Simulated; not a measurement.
A distorted cell of PbI₂ (CdI2 type):

```
CELL_PARAMETERS angstrom
      4.43966     0.00000     0.00000
     -2.21983     3.84486     0.00000
      0.00000     0.00000     6.74199
ATOMIC_POSITIONS crystal
  Pb 0.00000 0.00000 0.00000
  I  0.33333 0.66667 0.28024
  I  0.88290 0.33333 0.71976
```

The numbers are results of PBEsol-D3(BJ) (plane waves to 420 eV, PAW, scalar-relativistic), not measurements. k mesh 7×7×4 (Γ-centred), Fermi-Dirac smearing 0.05 eV. The energy includes the smearing's −TS. Stress and pressure are positive under compression. PbI2 was relaxed with its symmetry unable to fall. Spin-orbit coupling is left out, though I and Pb are heavy. The PAW data are the program's earlier set.

Task: Predict the force on every atom, in eV/Å.

Result: 
| atom | Fx | Fy | Fz |
|---|---|---|---|
| Pb1 | 1.280 | -1.396 | 2.281 |
| I2 | 0.818 | -0.141 | -0.038 |
| I3 | -2.098 | 1.537 | -2.244 |

Task: What is the stress tensor (GPa)?

Result: 
```
   3.24    -3.87     6.18
  -3.87     2.57    -5.66
   6.18    -5.66     8.02
```
The pressure, a third of the trace, is 4.61 GPa.

Task: In it atom 3 sits (0.960, 0.000, 0.000) Å away from its relaxed site. What is its energy relative to the relaxed cell?

Result: 995 meV/cell.

(A displaced cell: forces are minus the slopes of the energy, force constants its curvatures, and phonons follow from these.)
